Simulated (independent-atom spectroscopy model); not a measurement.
# X-ray reflectivity of Zr / Ag / Ti / SrTiO₃

Model calculation of the specular X-ray reflectivity by Parratt recursion with Névot-Croce roughness and Henke factors; no beam divergence or background; θ is the grazing angle of incidence, not 2θ. Photon energy 8047.8 eV; layers from the top.

```tsv
layer	density (g/cm³)	thickness (nm)	roughness of its top (nm)
Zr	5.79	34	0.96
Ag	9.77	19.1	0.19
Ti	4.25	1.71	0.57
SrTiO₃	5.12	substrate	0.57
```

(θ (°), log₁₀ R): (0.070, -0.01), (0.090, -0.01), (0.110, -0.02), (0.130, -0.02), (0.150, -0.03), (0.170, -0.03), (0.190, -0.04), (0.210, -0.04), (0.230, -0.05), (0.250, -0.06), (0.270, -0.08), (0.290, -0.10), (0.310, -0.15), (0.330, -0.35), (0.350, -0.74), (0.370, -0.48), (0.390, -1.64), (0.410, -0.70), (0.430, -0.67), (0.450, -1.56), (0.470, -1.99), (0.490, -1.70), (0.510, -1.34), (0.530, -1.36), (0.550, -2.12), (0.570, -2.15), (0.590, -1.74), (0.610, -2.00), (0.630, -2.34), (0.650, -2.27), (0.670, -2.82), (0.690, -2.76), (0.710, -2.04), (0.730, -1.98), (0.750, -2.40), (0.770, -3.86), (0.790, -3.11), (0.810, -3.10), (0.830, -3.30), (0.850, -2.71), (0.870, -2.55), (0.890, -2.83), (0.910, -3.19), (0.930, -2.80), (0.950, -2.67), (0.970, -2.94), (0.990, -3.83), (1.010, -4.33), (1.030, -4.12), (1.050, -4.62)

The reflectivity stays below one half from 0.33° on. Away from its ends the grid shows 10 minima deeper than 0.02 in log₁₀ R, and log₁₀ R is -4.6 at 1.05°.
